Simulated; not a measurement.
## AcSb (space group Pm-3m, from a cell of NdSb)

Computed with an electronic-structure code (plane waves, PAW, 600 eV cutoff): r²SCAN, scalar-relativistic, no spin polarisation, Γ-centred 8×8×10 mesh, 0.05 eV Gaussian smearing. The datasets are the program's generated set soft_2.

```cif
data_structure
_symmetry_space_group_name_H-M 'Pm-3m'
_symmetry_Int_Tables_number 221
_cell_length_a 4.1026
_cell_length_b 4.1026
_cell_length_c 4.1026
_cell_angle_alpha 90.000
_cell_angle_beta 90.000
_cell_angle_gamma 90.000
_cell_volume 69.05
loop_
_atom_site_label
_atom_site_type_symbol
_atom_site_symmetry_multiplicity
_atom_site_Wyckoff_symbol
_atom_site_fract_x
_atom_site_fract_y
_atom_site_fract_z
_atom_site_occupancy
Ac1 Ac 1 a 0.00000 0.00000 0.00000 1
Sb1 Sb 1 b 0.50000 0.50000 0.50000 1
```

The start was a prototype's sites filled with these elements, not a measured cell.

The cell above was scaled in volume, and shape and atoms were relaxed at each volume within its symmetry. Energies are counted from the cell above.

| V (Å³/atom) | ΔE (meV/atom) | P from the stress (GPa) |
| --- | --- | --- |
| 33.144 | 9.97 | 2.38 |
| 33.834 | 2.43 | 1.13 |
| 34.525 | 0.00 | 0.00 |
| 35.215 | 2.21 | -1.02 |
| 35.906 | 8.64 | -1.95 |
| 36.942 | 25.35 | -3.18 |

Do the energies and the pressures agree? Compare −ΔE/ΔV between neighbouring points (1 meV/Å³ = 0.1602 GPa) with the mean of their pressures.

```csv
interval (Å³/atom),−ΔE/ΔV (GPa),mean P (GPa)
33.14 to 33.83,1.7,1.8
33.83 to 34.52,0.6,0.6
34.52 to 35.22,-0.5,-0.5
35.22 to 35.91,-1.5,-1.5
35.91 to 36.94,-2.6,-2.6
```
They differ by 0.02 GPa at most.

What do the two routes give for V0, B0 and B0′?

A third-order Birch–Murnaghan fit of the energies: V0 = 34.53 Å³/atom, B0 = 54 GPa, B0′ = 3.8. A polynomial of P in ln V, with B = −dP/d ln V at P = 0: V0 = 34.53 Å³/atom, B0 = 54 GPa, B0′ = 3.9.

B0·V0 = 53.8 GPa × 34.53 Å³ = 11.59 eV/atom sets the scale: near the minimum ΔE ≈ ½ B0 V0 x², with x = V/V0 − 1, and a pressure of 0.5 GPa squeezes the volume by about 1 %. At the ends of the curve: x = −4.0 % predicts 9.3 meV/atom and the run gives 10.0; x = +7.0 % predicts 28.3 meV/atom and the run gives 25.3. The lopsidedness is anharmonic: atoms resist being pushed together more than being pulled apart.

Scalar-relativistic only: spin–orbit splittings of the heavy atoms' levels are missing. The run is a metal.

Wall-clock times with 2 atoms in the input, where recorded: r2SCAN fixed-volume relaxation (5 runs), 33 to 44 s each; r2SCAN single point, 63 s. They ran on 2 threads (processor not recorded). Each time covers all that its run computed. The program was a development build.
